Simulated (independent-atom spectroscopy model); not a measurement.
Simulated ion backscattering from a thin film (Rutherford cross sections with L'Ecuyer screening, mean atomic weights, no energy loss or resonances); ideal resolution, and atoms about as light as the ion give no peak. Conditions: 0.2 MeV ¹H ions, scattering angle 160°.

Question: Which composition gives this spectrum?

```
energy (keV)  relative intensity
       192.5                27.1
       194.5               100.0
```

In this model the signal per atom, relative to the largest, is 0.633 for the peak at 192.5, 1.00 for the peak at 194.5.

A. La₄Rh₃
B. La₂Rh₇
C. La₇Rh₃
D. La₃Rh₂

Answer: C. Assignments: 192.5 Rh, 194.5 La. Intensity over signal per atom gives Rh 27.1/0.633 ≈ 43, La 100.0/1.00 ≈ 100, in the ratio 3 : 7.
